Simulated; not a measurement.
## How far is this AlCu₅ from the hull?

The calculation used DFT PBE, scalar-relativistic, plane waves, PAW. Settings: cutoff 420 eV, Γ-centred meshes spaced at most about 0.3 Å⁻¹, and about 0.25 Å⁻¹ or finer for metals (2π included), Gaussian smearing. No spin polarisation.

The zero of energy is the elements' standard structures at the same level; no fitted shifts are applied.

Temperature and zero-point effects are left out.

The competitors are the elements and 6 reference phases of this chemical system (from databases or known types: Al2Cu, Al3Cu, Al3Cu2, Al4Cu9, AlCu, AlCu3), relaxed at the same level; other known phases may be missing.

The candidate was reached from: Al and Cu ordered on fcc sites.

```yaml
crystal:
  lattice:
    - [2.63847, 0.00000, 0.00000]
    - [-1.31924, 2.28498, 0.00000]
    - [0.00000, 0.00000, 12.48342]
  atoms:
    - { symbol: Al, position: [0.00000, 0.00000, 0.50000] }
    - { symbol: Cu, position: [0.33333, 0.66667, 0.83535] }
    - { symbol: Cu, position: [0.66667, 0.33333, 0.66923] }
    - { symbol: Cu, position: [0.33333, 0.66667, 0.33077] }
    - { symbol: Cu, position: [0.66667, 0.33333, 0.16465] }
    - { symbol: Cu, position: [0.00000, 0.00000, 0.00000] }
```

Question: Where does it stand against these competitors?

Answer: Not stable. Its formation energy is -0.020 eV/atom. The lowest competing mixture at this composition is this:

```
phase    space group             source  share of atoms  ΔE_f (eV/atom)
   Cu              -            element          0.3333         -0.0001
AlCu3  Pmmn (No. 59)  Materials Project          0.6667          -0.192
```

The lowest database cell of Cu (-0.0001) lies slightly below the reference, hence the non-zero entry.

The mixture lies at -0.128 eV/atom, and the candidate lies 108 meV/atom above it. The candidate matches no cell in the subsets of the Crystallography Open Database and the Materials Project at hand. It is metastable at best. Whether it is a true minimum wasn't tested by phonons.
